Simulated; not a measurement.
Cr₂CO₂:
```yaml
crystal:
  lattice:
    - [2.68792, 0.00000, 0.00000]
    - [-1.34396, 2.32780, 0.00000]
    - [0.00000, 0.00000, 36.00000]
  atoms:
    - { symbol: O, position: [0.00000, 0.00000, 0.43313] }
    - { symbol: Cr, position: [0.66667, 0.33333, 0.46433] }
    - { symbol: C, position: [0.00000, 0.00000, 0.50000] }
    - { symbol: Cr, position: [0.33333, 0.66667, 0.53567] }
    - { symbol: O, position: [0.00000, 0.00000, 0.56687] }
```
Free-standing layer in the xy plane with vacuum along z and no interaction between images.

In-plane strain on the PBE-relaxed layer, atoms relaxed; PBE (plane waves, PAW). Strained cells keep their symmetry and size, so buckling under compression is not allowed; words on stability below refer to the unstrained layer.

| strain x / y (%) | ΔE (meV/atom) | tension xx (N/m) | tension yy (N/m) | thickness (Å) | work function (eV) |
|---|---|---|---|---|---|
| -4 / -4 | 55.9 | -19.16 | -19.16 | 4.95 | 7.88 |
| -2 / -2 | 13.5 | -9.00 | -9.00 | 4.88 | 7.70 |
| -1 / 0 | 1.2 | -3.19 | -1.04 | 4.83 | 7.62 |
| 0 / 0 | 0.0 | 0.00 | 0.00 | 4.81 | 7.60 |
| 1 / 0 | 1.2 | 3.00 | 1.03 | 4.80 | 7.57 |
| 2 / 2 | 12.3 | 7.52 | 7.52 | 4.75 | 7.51 |
| 4 / 4 | 46.8 | 13.65 | 13.65 | 4.70 | 7.43 |

Space group P-3m1 (M2XT2 MXene (hcp sites)-type). The layer was typed in or built on a layer type; whether it exists free-standing was not checked. The cell was relaxed with PBE under the symmetry of its start; whether a distortion lowers the energy is not shown. The workflow began spin-polarised and lost its moments; all rows of the table were then run without spin polarisation, so any magnetic order that strain might bring back is missed. No Hubbard U is applied.

Potentials: the later of the program's two PAW sets.
